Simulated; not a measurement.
This is a known allotrope of Sn, reached from a generated start.

One stationary structure of Sn. Space group I4₁/amd (No. 141), AFLOW prototype A_tI4_141_a (A5, as in Sn). Method: r2SCAN (plane waves to 500 eV, PAW, scalar-relativistic).

```cif
data_Sn4
_chemical_formula_sum 'Sn4'
_space_group_name_H-M_alt 'I41/amd :1'
_space_group_IT_number 141
_space_group_name_Hall 'I 4bw 2bw -1bw'
_cell_length_a 5.87864
_cell_length_b 5.87864
_cell_length_c 3.19316
_cell_angle_alpha 90.000
_cell_angle_beta 90.000
_cell_angle_gamma 90.000
loop_
_atom_site_label
_atom_site_type_symbol
_atom_site_symmetry_multiplicity
_atom_site_Wyckoff_symbol
_atom_site_fract_x
_atom_site_fract_y
_atom_site_fract_z
_atom_site_occupancy
Sn1 Sn 4 a 0.00000 0.00000 0.00000 1
```
(The calculation used a cell of 2 atoms; values per cell refer to that cell.)

- Volume per atom = 27.59 Å³
- Density = 7.15 g/cm³
- Band gap = no gap (metallic)
- Density of states at the Fermi level = about 0.45 states/eV/atom (0.05 eV Fermi–Dirac broadening, 16×16×16 k-mesh)
- Shortest distances = Sn–Sn 3.05 Å
- k-mesh = 16×16×16

No spin polarisation in the result.

The run could not lose the symmetry of its start.

It was reached from a disturbed copy of a P6/mmm (No. 191) cell (AFLOW prototype A_hP1_191_a (A_f, as in Sn)), against which it lies -0.01 eV/atom.
